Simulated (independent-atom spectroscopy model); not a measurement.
**X-ray reflectivity of W / NiO / Si**

Model calculation of the specular X-ray reflectivity by Parratt recursion with Névot-Croce roughness and Henke factors; no beam divergence or background; θ is the grazing angle of incidence, not 2θ. Photon energy 10000 eV; layers from the top.

```
layer  density (g/cm³)  thickness (nm)  roughness of its top (nm)
    W            19.28            50.2                       0.89
  NiO              5.9            7.81                       0.95
   Si             2.33       substrate                       0.16
```

(θ (°), log₁₀ R): (0.060, -0.01), (0.070, -0.01), (0.080, -0.01), (0.090, -0.01), (0.100, -0.01), (0.110, -0.02), (0.120, -0.02), (0.130, -0.02), (0.140, -0.02), (0.150, -0.02), (0.160, -0.02), (0.170, -0.03), (0.180, -0.03), (0.190, -0.03), (0.200, -0.03), (0.210, -0.03), (0.220, -0.04), (0.230, -0.04), (0.240, -0.04), (0.250, -0.04), (0.260, -0.05), (0.270, -0.05), (0.280, -0.05), (0.290, -0.06), (0.300, -0.06), (0.310, -0.06), (0.320, -0.07), (0.330, -0.07), (0.340, -0.08), (0.350, -0.09), (0.360, -0.09), (0.370, -0.10), (0.380, -0.12), (0.390, -0.13), (0.400, -0.16), (0.410, -0.19), (0.420, -0.25), (0.430, -0.36), (0.440, -0.50), (0.450, -0.66), (0.460, -0.74), (0.470, -0.87), (0.480, -1.02), (0.490, -1.00), (0.500, -1.08), (0.510, -1.32), (0.520, -1.34), (0.530, -1.23), (0.540, -1.33), (0.550, -1.63)

The reflectivity stays below one half from 0.43° on. Away from its ends the grid shows 2 minima deeper than 0.02 in log₁₀ R, and log₁₀ R is -1.6 at 0.55°.
